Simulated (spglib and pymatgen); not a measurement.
# Sr(ZnSb)$_{2}$ in P-3m1

Space group P-3m1 (No. 164); a = b = 4.513 Å, c = 7.740 Å, α = β = 90.00°, γ = 120.00°

```tsv
atom	site	symmetry	x	y	z
Sr	1a	-3m.	0.0000	0.0000	0.0000
Zn	2d	3m.	0.6667	0.3333	0.3662
Sb	2d	3m.	0.3333	0.6667	0.2720
```

Task: What layers does a cut along (100) meet, and what is the surface unit cell?

Result: Surface mesh 4.513 Å × 7.740 Å, angle 90.0°, area 34.93 Å². The stacking repeats (up to a lateral shift) every 3.908 Å. Layers (atoms within 0.1 Å grouped), per mesh:

```csv
layer,height (Å),atoms,gap to next (Å)
1,0.00,Sr,1.30
2,1.30,Sb Zn,1.30
3,2.61,Zn Sb,1.30
```

Structure: Materials Project mp-7431, relaxed with DFT. By spglib and pymatgen, symprec 0.01 Å.
